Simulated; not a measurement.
Input:

Gd₂In:
```xyz
6
Lattice="5.4391 0.0000 0.0000 -2.7195 4.7104 0.0000 0.0000 0.0000 6.7612" Properties=species:S:1:pos:R:3 pbc="T T T"
Gd     0.0000     3.1402     5.0709
Gd     2.7195     1.5701     1.6903
Gd     0.0000     0.0000     0.0000
Gd     0.0000     0.0000     3.3806
In     2.7195     1.5701     5.0709
In     0.0000     3.1402     1.6903
```
The run is spin-polarised.

This is the r²SCAN-relaxed structure.

All from the unnamed program at the r²SCAN level (PAW), unless another level is named. Predict the magnetic order.

ferromagnetic.

Space group P6_3/mmc. The workflow started from a Materials Project entry (that database holds measured and hypothetical structures alike); the Crystallography Open Database files this formula in space group No. 194, but the cells were not matched. Its standing as an ambient phase is unchecked. Symmetry was held in the r²SCAN relaxation; whether a distortion lowers the energy is not shown. The final state is ferromagnetic, chosen from 3 collinear starts compared on coarse meshes (ties went to the first, and starts can fall back to one state), not a proven ground state. Caveat: open 4f shells can settle in a state that is not the lowest. Other orbital occupations within this spin state were not tried. No Hubbard U is applied. Spin–orbit coupling is left out wherever it is not named.

Potentials: the later of the program's two PAW sets.
